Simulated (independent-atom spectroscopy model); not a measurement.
**X-ray reflectivity of Ir / Ag / Fe / La₂O₃ / SiC**

Model calculation of the specular X-ray reflectivity by Parratt recursion with Névot-Croce roughness and Henke factors; no beam divergence or background; θ is the grazing angle of incidence, not 2θ. Photon energy 10000 eV; layers from the top.

```tsv
layer	density (g/cm³)	thickness (nm)	roughness of its top (nm)
Ir	20.21	20.9	0.3
Ag	9.51	34.4	0.16
Fe	7.43	6.26	0.72
La₂O₃	5.67	9.33	0.95
SiC	3.21	substrate	0.52
```

```csv
θ (°),log₁₀ R
0.06,-0.01
0.07,-0.01
0.08,-0.01
0.09,-0.01
0.1,-0.01
0.11,-0.02
0.12,-0.02
0.13,-0.02
0.14,-0.02
0.15,-0.02
0.16,-0.02
0.17,-0.02
0.18,-0.03
0.19,-0.03
0.2,-0.03
0.21,-0.03
0.22,-0.03
0.23,-0.04
0.24,-0.04
0.25,-0.04
0.26,-0.04
0.27,-0.05
0.28,-0.05
0.29,-0.05
0.3,-0.05
0.31,-0.06
0.32,-0.06
0.33,-0.06
0.34,-0.07
0.35,-0.07
0.36,-0.08
0.37,-0.09
0.38,-0.09
0.39,-0.10
0.4,-0.12
0.41,-0.13
0.42,-0.15
0.43,-0.18
0.44,-0.23
0.45,-0.30
0.46,-0.42
0.47,-0.61
0.48,-0.79
0.49,-0.80
0.5,-0.77
0.51,-0.78
0.52,-0.81
0.53,-0.90
0.54,-1.09
0.55,-1.34
```

The reflectivity stays below one half from 0.46° on. Away from its ends the grid shows 1 minimum deeper than 0.02 in log₁₀ R, and log₁₀ R is -1.3 at 0.55°.
